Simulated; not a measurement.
Input:

K3BAs2:
Space group C2/c (No. 15); a = 9.5841 Å, b = 9.0700 Å, c = 9.2232 Å, α = γ = 90.00°, β = 111.61°

```csv
atom,site,symmetry,x,y,z
K,8f,1,0.2977,0.4468,0.0187
K,4e,2,0.0000,0.3533,0.2500
B,4e,2,0.0000,0.7168,0.2500
As,8f,1,0.3679,0.2218,0.3565
```
(The calculation used a cell of 12 atoms; values per cell refer to that cell.)

This is the r²SCAN-relaxed structure.

All from plane-wave PAW r²SCAN, unless another level is named. Predict the Bader charges.

K +0.79, B -0.32, As -1.02 e.

The first step of the workflow began from a Materials Project structure, measured or hypothetical; the Crystallography Open Database copy checked does not list it. Whether it is the stable phase at ambient conditions was not checked. The r²SCAN relaxation kept the symmetry of its start; its stability against distortions is not shown here.

Potentials: the later of the program's two PAW sets.
